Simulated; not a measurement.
Input file for the unnamed code:

Unnamed-code input:
```yaml
crystal:
  lattice:
    - [4.1851889065, 0.0, 0.0]
    - [0.0, 4.1851889065, 0.0]
    - [0.0, 0.0, 2.6688384446]
  atoms:
    - { symbol: Si, position: [0.0, 0.0, 0.0] }
    - { symbol: Si, position: [0.5, 0.5, 0.5] }
    - { symbol: O, position: [0.3061009901, 0.3061009901, 0.0] }
    - { symbol: O, position: [0.8061009901, 0.1938990099, 0.5] }
    - { symbol: O, position: [0.1938990099, 0.8061009901, 0.5] }
    - { symbol: O, position: [0.6938990099, 0.6938990099, 0.0] }
kpoints:
  mp_grid: { grid: [7, 7, 10] }
hamiltonian:
  xc: r2scan
  pseudopotentials: { kind: paw }
scf:
  occupations: { method: gaussian, width: 0.01 }
relax:
  f_tol: 0.01
  max_steps: 60
  cell: { stress_tol: 0.03 }
output: { eigenvalues: true }
```

Output (shortened):

```
Relaxation: its limit of steps is 60 (relax.max_steps)
Pseudopotentials: kind: paw
Pseudopotential: Si, paw, valence charge 4
Pseudopotential: O, paw, valence charge 6
Functional definition: r2SCAN
Crystal: 6 atoms, lattice volume = 46.747 Å³
Basis set: ecut = 500 eV, 1177 PW (Γ), exchange–correlation on 128×128×80 points (64 copies of the dense FFT grid, shifted against one another)
Bands: 22, of which v1, the nominal top of the filled ones, is band 16 counted from 1 (15 counted from 0)
Symmetry: 16 space group operations
Space group: P42/mnm (ITA 136), of the structure as read, at distance tolerance 3.6e-5 Å
k-points: 60 of 490
PAW frozen core: Si, regenerated for the run's functional
PAW frozen core: O, regenerated for the run's functional
Initial wavefunctions: pseudopotential atomic-orbital guess
Eigensolver: davidson
Functional: x = r2scan, c = r2scan; τ floored in thin density (d = 2e-4 eV/Å³)
SCF iter   1: F=—  HF=-3559.039730 eV  |F-HF|=—  |Δ(HF+E_count)|=         —  Δρ=1.18e-2  dr2=5.87e-2  dr2_τ=5.22e-1  ethr=1.77e-3  ⟨swp⟩=6.2  Hψ=7361  notcnv=0
all-band conjugate gradients solve this SCF's bands
preconditioner: auto → none
SCF iter   2: F=—  HF=-3559.336144 eV  |F-HF|=—  |Δ(HF+E_count)|=   2.96e-1  Δρ=6.41e-3  dr2=7.23e-3  dr2_τ=1.53e-3  ethr=1.83e-4  ⟨swp⟩=3.0  Hψ=3268  notcnv=0  defer=99
SCF iter   3: F=—  HF=-3559.336983 eV  |F-HF|=—  |Δ(HF+E_count)|=   8.40e-4  Δρ=1.92e-3  dr2=6.55e-4  dr2_τ=1.10e-4  ethr=2.26e-5  ⟨swp⟩=3.0  Hψ=2287  notcnv=0  defer=99
SCF iter   4: F=—  HF=-3559.337037 eV  |F-HF|=—  |Δ(HF+E_count)|=   5.36e-5  Δρ=2.13e-4  dr2=1.16e-5  dr2_τ=1.39e-6  ethr=2.05e-6  ⟨swp⟩=2.3  Hψ=2262  notcnv=0  defer=99
SCF iter   5: F=—  HF=-3559.337037 eV  |F-HF|=—  |Δ(HF+E_count)|=   3.08e-7  Δρ=7.92e-5  dr2=2.40e-6  dr2_τ=1.29e-7  ethr=3.62e-8  ⟨swp⟩=2.0  Hψ=2034  notcnv=0  defer=99
SCF iter   6: F=—  HF=-3559.337037 eV  |F-HF|=—  |Δ(HF+E_count)|=   5.33e-8  Δρ=2.07e-5  dr2=1.53e-7  dr2_τ=4.30e-9  ethr=7.50e-9  ⟨swp⟩=2.7  Hψ=2300  notcnv=0  defer=99
SCF iter   7: F=-3559.337037 eV  HF=-3559.337037 eV  |F-HF|=1.45e-10  |Δ(HF+E_count)|=   1.07e-8  Δρ=1.43e-6  dr2=6.36e-10  dr2_τ=5.73e-11  ethr=3.13e-10  ⟨swp⟩=9.9  Hψ=5674  notcnv=0
SCF 1 converged in 7 iterations: F = -3559.337037 eV  dr2 = 6.36e-10
relax step   1: F+E_penalty+E_count = -3559.33703660 eV  Δ(F+E_penalty+E_count) = +0.000e0 eV  max|allowed force component| = 6.931e-6 eV/Å  Δτ_max = 0.0000 Å  P = +0.001 GPa  Ω = 46.747 Å³  (7 SCF iters, dr2 threshold 1.00e-7 eV, accepted)
Crystal: 6 atoms, lattice volume = 46.747 Å³
Initial density: handed on by an earlier stage of this run
Initial wavefunctions: pseudopotential atomic-orbital guess (no wavefunctions were taken with the density)
iter 1 solved again at ethr=1.35e-7 eV; its pass at ethr=3.10e-3 eV (dr2=4.33e-5 eV) is discarded
SCF iter   1: F=—  HF=-3559.337037 eV  |F-HF|=—  |Δ(HF+E_count)|=         —  Δρ=1.18e-6  dr2=3.40e-10  dr2_τ=1.22e-10  ethr=1.35e-7  ⟨swp⟩=3.0  Hψ=11320  notcnv=0
preconditioner: auto → none
SCF iter   2: F=—  HF=-3559.337037 eV  |F-HF|=—  |Δ(HF+E_count)|=   8.61e-8  Δρ=8.91e-7  dr2=2.50e-10  dr2_τ=2.90e-11  ethr=1.06e-12  ⟨swp⟩=3.9  Hψ=3444  notcnv=0
SCF iter   3: F=—  HF=-3559.337037 eV  |F-HF|=—  |Δ(HF+E_count)|=  1.09e-11  Δρ=5.49e-7  dr2=7.23e-11  dr2_τ=1.41e-11  ethr=1.00e-12  ⟨swp⟩=2.0  Hψ=2216  notcnv=0
SCF iter   4: F=-3559.337037 eV  HF=-3559.337037 eV  |F-HF|=1.36e-12  |Δ(HF+E_count)|=  1.77e-11  Δρ=1.34e-7  dr2=3.19e-12  dr2_τ=9.49e-13  ethr=1.00e-12  ⟨swp⟩=5.0  Hψ=6395  notcnv=0
SCF 2 converged in 4 iterations: F = -3559.337037 eV  dr2 = 3.19e-12
relax step   2: F+E_penalty+E_count = -3559.33703660 eV  Δ(F+E_penalty+E_count) = -2.024e-10 eV  max|allowed force component| = 5.476e-6 eV/Å  Δτ_max = 0.0000 Å  P = +0.001 GPa  Ω = 46.747 Å³  stress off target by 1.16e-3 GPa  SCF on the basis re-selected at this cell (its energy is not comparable with the rows above)  (4 SCF iters)
basis re-selected at this cell: Δ(F+E_penalty+E_count) = -2.024e-10 eV, ΔP = +0.000 GPa vs the last step
the relaxation is at rest under the 16 symmetry operations that the run kept from its start: a minimum is not shown …
SCF converged after 4 iterations
Stability not checked (too_few_readings)
Free energy (F): -3559.337037 eV
Harris-Foulkes:  -3559.337037 eV  (|F-HF|=1.36e-12)
Internal energy: -3559.337037 eV  (E = F + TS)
E sigma→0 (E₀):  -3559.337037 eV
Fermi energy:    13.373331 eV
--- Per-component energies (eV) ---
  E_band       = 42.576540
  E_kinetic    = 820.125564
  E_local      = -1224.614286  (includes V_loc(G=0)·N_el)
  E_nonlocal   = 231.724162
  E_hartree    = 437.783480
  E_xc         = -404.026906
  E_vxc        = -533.686507  (∫ρ·V_xc dr)
  E_paw        = -1683.068521  (= ΣΔE_a)
  E_vpaw       = -158.448322  (= ΣTr[D̂ρ^β])
  E_aug_tail   = 0.004655  (compensation charges beyond the density's cutoff)
  E_vtau       = 31.904262  (kinetic-family band-sum trace: ∫τ·v_τ [+ j·A + Jᵃ·Aᵃ] dr)
  E_ewald      = -1736.984555
  E_core_change = -0.280630  (= ΣΔE_core)
  E_smearing   =  0.000000  (= −TS)
  E_closure    =  0.000000  (closes the sum)
  Σ components = -3559.337037   (vs F -3559.337037, Δ=0.00e0)
  [band-id]    e_kinetic+e_local+e_nonlocal+2·e_hartree+e_vxc+e_vpaw+e_augmentation_tail+e_vtau = 42.576488   (vs E_band 42.576540, Δ=-5.19e-5)
--- Forces (eV/Å), atoms counted from 1 ---
  atom   1  Si     0.00000000     0.00000000     0.00000000
  atom   2  Si     0.00000000     0.00000000     0.00000000
  atom   3  O      0.00000548     0.00000548     0.00000000
  atom   4  O      0.00000548    -0.00000548     0.00000000
  atom   5  O     -0.00000548     0.00000548     0.00000000
  atom   6  O     -0.00000548    -0.00000548     0.00000000
  max |Σ_I F_I| component: 3.47e-18 eV/Å
--- Stress (GPa, compression-positive) ---
        0.001164       0.000000       0.000000
        0.000000       0.001164       0.000000
        0.000000       0.000000       0.000512
  P = ⅓ Tr σ = 0.0009 GPa (0.009 kbar)
  The stress holds the Pulay correction. Without it, at fixed plane waves, as pw.x and ABINIT print it: P = -0.1204 GPa
  The stress includes an estimate of the error left by incomplete SCF convergence (largest component 0.0001 GPa).
--- Band table (eV; the first three rows and the last of 60) ---
  k-point 0: bands = ["-13.3911", "-9.8169", "-9.8169", "-9.5528", "-0.8995", "3.6385", "3.6385", "3.8113", "4.6823", "4.9634", "6.9599", "6.9599", "7.6170", "9.2385", "9.2385", "10.1173", "16.6293", "17.7852", "19.6234", "19.6234", "22.2018", "22.9646"]
  k-point 1: bands = ["-13.2574", "-9.7501", "-9.7501", "-9.5411", "-0.8405", "3.7526", "3.7526", "3.9594", "4.3077", "4.7801", "6.5040", "6.5040", "7.1255", "9.1397", "9.1397", "9.9946", "17.1339", "18.5250", "20.2302", "20.2302", "21.6635", "23.5625"]
  k-point 2: bands = ["-12.8679", "-9.5680", "-9.5680", "-9.5484", "-0.6925", "3.5703", "4.0813", "4.0813", "4.1200", "4.3951", "5.4501", "5.4501", "6.1391", "8.8280", "8.8280", "9.6114", "18.1546", "20.2318", "21.2397", "21.6865", "21.6865", "24.4455"]
  k-point 59: bands = ["-10.4253", "-10.4078", "-9.2690", "-9.2404", "-0.6948", "-0.5824", "1.9306", "1.9706", "4.6728", "5.4741", "5.6085", "6.3368", "8.1888", "8.2542", "8.4379", "8.5705", "18.3753", "18.4031", "22.1687", "22.2418", "22.8752", "23.0448"]
  band table: 22 of 22 bands, residual norms ≤ 1.0e-3 eV
--- Relaxed structure (1 steps of the walk, 1 accepted, 1 SCFs on fresh bases) ---
  F+E_penalty+E_count = -3559.33703660 eV   max|allowed force component| = 5.476e-6 eV/Å   (the final SCF, on the basis selected at the relaxed cell)
to start a new deck from the relaxed geometry:
  cell:  # Å, volume = 46.7469 Å³
    - [4.1851889065, 0.0, 0.0]
    - [0.0, 4.1851889065, 0.0]
    - [0.0, 0.0, 2.6688384446]
  atoms:
    - { symbol: Si, position: [0.0, 0.0, 0.0] }
    - { symbol: Si, position: [0.49999999999999994, 0.49999999999999994, 0.5] }
    - { symbol: O, position: [0.30610099009999997, 0.30610099009999997, 0.0] }
    - { symbol: O, position: [0.8061009901, 0.19389900989999997, 0.5] }
    - { symbol: O, position: [0.19389900989999997, 0.8061009901, 0.5] }
    - { symbol: O, position: [0.6938990098999999, 0.6938990098999999, 0.0] }
```

Cost: roughly 20 core-seconds on shared cores.

Space group P4_2/mnm (rutile). This is a known high-pressure phase of the composition, computed here at zero pressure and temperature. The r²SCAN relaxation kept the symmetry of its start; whether a distortion lowers the energy is not shown.

Potentials: the later of the program's two PAW sets.

The unnamed code is a plane-wave DFT program.
